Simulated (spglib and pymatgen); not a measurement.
```
CELL_PARAMETERS angstrom
      2.79944     0.00000     0.00000
      0.00000     2.79944     0.00000
      0.00000     0.00000     5.80334
ATOMIC_POSITIONS crystal
  Ga 0.50000 0.50000 0.28432
  Ga 0.50000 0.50000 0.71568
  Cu 0.00000 0.00000 0.00000
```

Question: Compute the reciprocal basis b1, b2, b3 (a_i·b_j = 2π δ_ij).

Answer: rows in 1/Å:
```
2.2444  0.0000  0.0000
0.0000  2.2444  0.0000
0.0000  0.0000  1.0827
```

Zone volume 5.454 Å⁻³.

Question: How many irreducible k-points remain of a Γ-centred 12×12×6 mesh, with time reversal?

Answer: 112 of 864.

The structure is the DFT-relaxed one (GGA, GGA+U or r2SCAN) of Materials Project entry mp-11359. Worked out with spglib and pymatgen to 0.01 Å.
